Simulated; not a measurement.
**Eu and Gd sharing the Eu sites of EuZn**

Computed with a plane-wave PAW code (scalar-relativistic, PAW set soft_2): PBE, collinear spin, 420 eV cutoff, k-mesh 4×4×4.

End member EuZn, relaxed:

```
Eu Zn
1.0
     0.00000    0.00000   -7.48988
     0.00000   -7.48988    0.00000
    -7.48988    0.00000    0.00000
Eu Zn
8 8
Cartesian
  0.0000 -3.7449 -3.7449
  0.0000 -3.7449 -7.4899
  0.0000 -7.4899 -3.7449
  0.0000 -7.4899 -7.4899
  -3.7449 -3.7449 -3.7449
  -3.7449 -3.7449 -7.4899
  -3.7449 -7.4899 -3.7449
  -3.7449 -7.4899 -7.4899
  -1.8725 -1.8725 -1.8725
  -1.8725 -1.8725 -5.6174
  -1.8725 -5.6174 -1.8725
  -1.8725 -5.6174 -5.6174
  -5.6174 -1.8725 -1.8725
  -5.6174 -1.8725 -5.6174
  -5.6174 -5.6174 -1.8725
  -5.6174 -5.6174 -5.6174
```

The end members, relaxed in this structure: Eu: 26.26 Å³ an atom; Gd: 23.48 Å³ an atom. The 8 Eu sites of a small cell are then shared in one or more ways, and cell and atoms relax.

```json
{"sites taken": "4 Eu, 4 Gd", "mixing energy (meV a mixed site)": "39", "volume (Å³ an atom)": "24.61", "volume over the mean of the ends (%)": "-1.1", "moment (μB)": "56.9"}
{"sites taken": "1 Eu, 7 Gd", "mixing energy (meV a mixed site)": "12", "volume (Å³ an atom)": "23.81", "volume over the mean of the ends (%)": "-0.1", "moment (μB)": "58.5"}
{"sites taken": "5 Eu, 3 Gd", "mixing energy (meV a mixed site)": "42", "volume (Å³ an atom)": "24.94", "volume over the mean of the ends (%)": "-1.1", "moment (μB)": "56.4"}
```

Every mixed cell lies above the end members, so without entropy the two would rather stay apart in this structure. As a regular solution, energy = Ω x (1 − x), this gives Ω of 107 to 180 meV a site; such a solution mixes fully above Ω/2k, here about 860 K, by these few small cells. In the cell and mesh used here the end members stand at -0.01 and -0.04 GPa, the mixed cells at up to 0.11 GPa, so excess volumes under about 1 % aren't settled.

One relaxed mixed cell (Eu5Gd3Zn8):

```
mixed
1.0
    -0.0001   -0.0005   -7.3625
     0.0001   -7.3618   -0.0005
    -7.3622    0.0001   -0.0001
Gd Eu Zn
3 5 8
Direct
  0.4990 0.4992 0.9979
  0.9989 0.4994 0.4979
  0.4990 0.9993 0.4981
  0.9990 0.4993 0.9981
  0.4989 0.9994 0.9978
  0.9991 0.9993 0.9980
  0.4991 0.4993 0.4980
  0.9990 0.9992 0.4980
  0.2530 0.2533 0.2522
  0.7450 0.2531 0.2519
  0.2532 0.7454 0.2519
  0.7447 0.7456 0.2517
  0.2527 0.2535 0.7438
  0.7453 0.2534 0.7440
  0.2529 0.7451 0.7440
  0.7451 0.7453 0.7442
```

Caveats: 4f shell without a U, which puts 4f levels too near the Fermi level; Gd without a U keeps its half-filled shell, but its 4f levels lie too near the Fermi level; open f or d shells may hold a state above the lowest; state may not be the lowest; a small cell repeats its arrangement periodically, so this isn't a truly random crystal; the end members kept the symmetry of the structure while the mixed cells were free to distort, which can lower these; an end member made by putting another element on the site need not exist, and other phases weren't compared.

Wall-clock times, where recorded: PBE single point (2 runs, 16 atoms), 28 to 34 s each; PBE cell relaxation (5 runs, 2 to 16 atoms), 4.8 s to 14 min each. They ran on 8 threads of Arm Neoverse V1. Launch command: `dft run input.yaml --threads 8 --pin off --max-ram 14336MiB --backend cpu --events-out ev --progress --plain --runs-dir out`. The times give a sense of scale, and aren't a controlled comparison. The hosts were shared with other jobs. The program was a development build.
